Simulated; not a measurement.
TiC:
```xyz
2
Lattice="0.0000 2.1665 2.1665 2.1665 0.0000 2.1665 2.1665 2.1665 0.0000" Properties=species:S:1:pos:R:3 pbc="T T T"
Ti     2.1665     2.1665     2.1665
C      0.0000     0.0000     0.0000
```

This is the PBE-relaxed structure.

Q: All from DFT-PBE with PAW potentials, unless another level is named. Estimate the electronic character.

A: metallic (no gap).

Q: Predict the formation energy from the elements (no fitted shifts).

A: -0.83 eV/atom.

Q: And the density of states at the Fermi level?

A: 0.14 states/eV per atom (mean over ±0.08 eV).

Space group Fm-3m (rock salt). The PBE relaxation kept the symmetry of its start. The run is not spin-polarised. The references are the lowest solids computed at this level, not always the standard phases.

Potentials: the later of the program's two PAW sets.
